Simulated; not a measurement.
Eu:
```xyz
2
Lattice="0.0000 4.1379 4.1379 4.1379 0.0000 4.1379 4.1379 4.1379 0.0000" Properties=species:S:1:pos:R:3 pbc="T T T"
Eu     2.0690     2.0690     2.0690
Eu     0.0000     0.0000     0.0000
```
Starting moments (μB, in the order of the atoms Eu Eu): 8.0 8.0.

Relaxed with PBE. Special points in fractions of this cell's reciprocal vectors: Γ (0.000, 0.000, 0.000); X (0.500, 0.000, 0.500); U (0.625, 0.250, 0.625); K (0.375, 0.375, 0.750); L (0.500, 0.500, 0.500); W (0.500, 0.250, 0.750).

**Question.** List the band energies nearest the Fermi level at these points for PBE (plane waves, PAW).

**Answer.** In eV from the Fermi level; about four levels below and three above (degenerate sets whole), none deeper than 8.9 eV; points with the same levels are listed once.

| k | below | above |
|---|---|---|
| Γ ↑ | -0.65 -0.65 -0.65 -0.65 | 0.18 0.18 0.35 0.35 0.35 |
| X ↑ | -0.68 -0.68 -0.68 -0.68 -0.46 -0.46 | 0.70 0.70 1.79 1.79 |
| U ↑ | -0.68 -0.68 -0.68 -0.68 -0.67 -0.55 -0.25 | 0.47 0.89 1.10 |
| L ↑ | -0.68 -0.68 -0.66 -0.65 | 0.12 0.12 0.33 |
| W ↑ | -0.63 -0.63 -0.52 -0.52 | 0.87 0.87 0.98 0.98 |
| Γ ↓ | -2.34 | 1.38 1.38 1.66 1.66 1.66 |
| X ↓ | – | 0.14 0.14 0.56 0.56 |
| U ↓ | -0.07 | 0.35 0.39 0.82 |
| L ↓ | -0.96 | 0.26 1.25 1.25 |
| W ↓ | – | 0.26 0.26 0.46 0.46 |

Space group Fd-3m (diamond). The cell is a constructed one: a structure type filled with these elements; neither database checked (COD, Materials Project) lists it. It is not the phase usual at ambient conditions (space group No. 229). Symmetry was held in the PBE relaxation; whether a distortion lowers the energy is not shown. Spin order of the final state: ferromagnetic, chosen from 4 collinear starts compared on coarse meshes (ties went to the first, and starts can fall back to one state), not a proven ground state. Caveat: open 4f shells can settle in a state that is not the lowest. No Hubbard U is applied. Spin–orbit coupling is left out wherever it is not named.

Potentials: the later of the program's two PAW sets.
